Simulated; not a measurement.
Given:

SiMo₃:
Space group Fm-3m (No. 225); a = b = c = 6.1398 Å, α = β = γ = 90.00°

```csv
atom,site,symmetry,x,y,z
Si,4a,m-3m,0.0000,0.0000,0.0000
Mo,4b,m-3m,0.5000,0.5000,0.5000
Mo,8c,-43m,0.2500,0.2500,0.2500
```
(The calculation used a cell of 4 atoms; values per cell refer to that cell.)

This is the PBEsol-relaxed structure.

Task: All from DFT-PBEsol with PAW potentials, unless another level is named. Predict the electronic character.

Result: metallic (no gap).

Task: What about the formation energy from the elements (no fitted shifts)?

Result: -0.099 eV/atom.

Task: Next, the density of states at the Fermi level?

Result: 0.70 states/eV per atom (mean over ±0.08 eV).

Task: Predict the gap with spin–orbit coupling.

Result: none (metallic).

A made-up cell: these elements were put on the sites of a structure type; neither database checked (COD, Materials Project) lists it. COD files the formula under space group No. 223. Whether it is the stable phase at ambient conditions was not checked. The PBEsol relaxation kept the symmetry of its start; whether a distortion lowers the energy is not shown. No spin polarisation was allowed. The references are the lowest solids computed at this level, not always the standard phases. Spin–orbit coupling is left out wherever it is not named.

Potentials: the earlier of the program's two PAW sets. The files were generated under PBE; for other functionals the program regenerates the frozen cores, and for LDA and PBEsol the local potential too.
